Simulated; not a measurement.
GdN:
```
CELL_PARAMETERS angstrom
      0.00000     2.48692     2.48692
      2.48692     0.00000     2.48692
      2.48692     2.48692     0.00000
ATOMIC_POSITIONS crystal
  Gd 0.00000 0.00000 0.00000
  N  0.50000 0.50000 0.50000
```
Starting moments (μB, in the order of the atoms Gd N): 7.1 -0.1.

Relaxed with r²SCAN. Special points in fractions of this cell's reciprocal vectors: Γ (0.000, 0.000, 0.000); X (0.500, 0.000, 0.500); U (0.625, 0.250, 0.625); K (0.375, 0.375, 0.750); L (0.500, 0.500, 0.500); W (0.500, 0.250, 0.750).

### Question
List the band energies nearest the Fermi level at these points for the unnamed program at the r²SCAN level (PAW).

### Answer
In eV from the Fermi level; about four levels below and three above (degenerate sets whole), none deeper than 8.9 eV; … stands for higher levels left out; points with the same levels are listed once.

```csv
k,below,above
Γ ↑,-3.88 -3.66 -3.66 -3.66,0.16 0.16 0.16
X ↑,-1.61 -0.36 -0.31 -0.31,6.65 6.87 …
U ↑,-3.71 -3.71 -2.40 -1.77 -1.49,2.15 6.08 6.82
L ↑,-3.66 -3.65 -2.80 -2.80,5.42 6.07 6.07
W ↑,-3.67 -2.29 -1.74 -1.74,3.76 3.76 7.03
Γ ↓,-0.93 -0.93 -0.93,2.85 3.53 3.53 3.53
X ↓,-1.23 -0.90 -0.90,0.44 3.23 3.29
U ↓,-2.36 -1.74 -1.41,2.12 3.19 3.20
L ↓,-4.22 -2.71 -2.71,2.99 3.15 3.15
W ↓,-2.64 -1.45 -1.45,2.80 2.80 3.30 3.30
```

Space group Fm-3m (rock salt). Symmetry was held in the r²SCAN relaxation. The final state is ferromagnetic, chosen from 3 collinear starts compared on coarse meshes (ties went to the first, and starts can fall back to one state), not a proven ground state. Caveat: open 4f shells can settle in a state that is not the lowest. Other orbital occupations within this spin state were not tried. No Hubbard U is applied. A small band overlap can be real or an error of a semilocal functional. The Fermi level of a semimetal is unsure by some 0.05 eV on such meshes. Spin–orbit coupling is left out wherever it is not named.

Potentials: the later of the program's two PAW sets.
